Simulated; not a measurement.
# Phonon spectrum of Zr2C

Level of theory: DFT PBE, scalar-relativistic, plane waves, PAW. Cutoff 420 eV, 12×12×12 k-points (Γ-centred), Gaussian smearing of 0.10 eV. No spin polarisation. Phonons by linear response, acoustic sum rule imposed.

Equilibrium structure at this level:
```xyz
3
Lattice="1.6677 0.9628 5.3820 -1.6677 0.9628 5.3820 0.0000 -1.9256 5.3820" Properties=species:S:1:pos:R:3 pbc="T T T"
Zr    0.0000    0.0000   12.0200
Zr    0.0000    0.0000    4.1260
C     0.0000    0.0000    0.0000
```

The cell was found from a structure generator's guess, not taken from experiment. In a metal, frequencies and elastic constants depend on the k mesh and the smearing, soft modes and shear constants most. The q mesh is coarse, so values between its points are rough.

Force constants from linear response on a 3×3×3 q mesh.

Path: Γ–T–H2 | H0–L–Γ–S0 | S2–F–Γ. Only the points of the 3×3×3 mesh were computed; the rest is interpolation, which is rough on so few points. On the mesh no mode is imaginary. Distance along the path (Å⁻¹), then the branches (cm⁻¹, negative for imaginary):
```
0.000  0 0 0 183 183 231 481 556 556
0.146  22 22 40 181 181 232 481 556 556
0.292  40 40 77 176 176 236 480 556 556
0.438  51 51 106 172 172 237 479 556 556
0.584  54 54 118 170 170 237 478 556 556
0.878  80 99 114 172 183 235 477 550 555
1.171  115 131 149 180 202 231 478 547 555
1.465  134 163 170 193 214 231 482 559 560
1.759  145 173 176 206 219 230 487 565 569
1.848  148 172 177 209 218 227 488 565 570
2.025  152 170 175 209 214 222 488 562 567
2.202  154 167 175 194 208 226 486 558 562
2.379  152 167 178 180 202 228 485 555 558
2.606  148 161 174 181 202 228 485 553 556
2.882  119 131 157 185 201 230 484 548 553
3.158  73 86 115 184 192 233 483 548 552
3.434  24 30 43 183 184 231 481 554 555
3.735  28 35 51 183 184 231 481 554 555
4.059  84 99 131 188 193 233 484 546 554
4.383  135 143 171 199 202 228 488 551 561
4.707  150 168 178 208 218 223 488 562 570
4.869  146 174 175 212 214 230 488 565 569
5.016  144 169 176 204 217 233 486 566 567
5.162  144 163 172 195 219 234 485 560 567
5.309  147 158 166 187 220 235 484 555 567
5.456  150 157 162 183 220 235 484 554 567
5.745  130 144 160 188 215 233 484 549 564
6.034  94 106 143 188 197 235 483 544 558
6.323  50 57 86 184 186 233 482 550 556
6.612  0 0 0 183 183 231 481 556 556
```

The PBE phonon run behind this took 19 min of wall time on 3 threads of Intel Xeon Platinum 8375C (Ice Lake), with a peak memory of 4.3 GiB. Command: `dft run input.yaml --threads 3 --pin off --max-ram 7680MiB --backend cpu --events-out ev --progress --plain --runs-dir out`. The host was shared with other jobs. The program was a development build.
